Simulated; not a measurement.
Input:

LaNiO3:
Space group R-3c, hexagonal axes (No. 167); a = b = 5.4079 Å, c = 12.9494 Å, α = β = 90.00°, γ = 120.00°

```csv
atom,site,symmetry,x,y,z
La,6a,32,0.0000,0.0000,0.2500
Ni,6b,-3.,0.0000,0.0000,0.0000
O,18e,.2,0.5479,0.5479,0.2500
```
(The calculation used a cell of 10 atoms; values per cell refer to that cell.)

This is the PBEsol-relaxed structure.

All from PBEsol in a plane-wave PAW code, unless another level is named. Estimate the bulk modulus (Birch–Murnaghan fit).

190 GPa.

What about the highest zone-centre frequency?

602 cm⁻¹.

The workflow started from a Materials Project entry (that database holds measured and hypothetical structures alike); the Crystallography Open Database files this formula in space group No. 167, but the cells were not matched. Whether it is the stable phase at ambient conditions was not checked. The cell was relaxed with PBEsol under the symmetry of its start; of distortions, only those at the zone centre were tested. The workflow began spin-polarised and lost its moments. No Hubbard U is applied. The compound may be a true metal, but semilocal functionals without U, or a wrong spin order, can also close a gap. As this level gives no gap, phonon frequencies hold no LO–TO term and depend on the k-mesh and smearing (Fermi–Dirac, 0.1 eV here). Spin–orbit coupling is left out wherever it is not named.

Potentials: the earlier of the program's two PAW sets. The files were generated under PBE; for other functionals the program regenerates the frozen cores, and for LDA and PBEsol the local potential too.
